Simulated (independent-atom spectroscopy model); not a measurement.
**X-ray reflectivity of Cr / MgO / SiC / In / SiO₂**

Model calculation of the specular X-ray reflectivity by Parratt recursion with Névot-Croce roughness and Henke factors; no beam divergence or background; θ is the grazing angle of incidence, not 2θ. Photon energy 8047.8 eV; layers from the top.

| layer | density (g/cm³) | thickness (nm) | roughness of its top (nm) |
| --- | --- | --- | --- |
| Cr | 6.64 | 2.94 | 0.61 |
| MgO | 3.54 | 17.3 | 0.76 |
| SiC | 3.11 | 2.52 | 0.75 |
| In | 6.87 | 1.94 | 0.59 |
| SiO₂ | 2.2 | substrate | 0.3 |

(θ (°), log₁₀ R): (0.090, -0.02), (0.130, -0.03), (0.170, -0.05), (0.210, -0.06), (0.250, -0.10), (0.290, -0.34), (0.330, -0.99), (0.370, -0.78), (0.410, -1.42), (0.450, -1.56), (0.490, -1.21), (0.530, -1.42), (0.570, -2.24), (0.610, -1.99), (0.650, -1.63), (0.690, -1.76), (0.730, -2.45), (0.770, -2.84), (0.810, -2.12), (0.850, -2.06), (0.890, -2.45), (0.930, -4.11), (0.970, -2.84), (1.010, -2.48), (1.050, -2.62), (1.090, -3.30), (1.130, -4.10), (1.170, -3.07), (1.210, -2.96), (1.250, -3.31), (1.290, -4.41), (1.330, -3.78), (1.370, -3.43), (1.410, -3.57), (1.450, -4.24), (1.490, -4.42), (1.530, -3.89), (1.570, -3.89), (1.610, -4.38), (1.650, -5.01), (1.690, -4.31), (1.730, -4.17), (1.770, -4.50), (1.810, -5.54), (1.850, -4.80), (1.890, -4.46), (1.930, -4.62), (1.970, -5.39), (2.010, -5.47), (2.050, -4.82)

The reflectivity stays below one half from 0.29° on. Away from its ends the grid shows 11 minima deeper than 0.02 in log₁₀ R, and log₁₀ R is -4.8 at 2.05°.
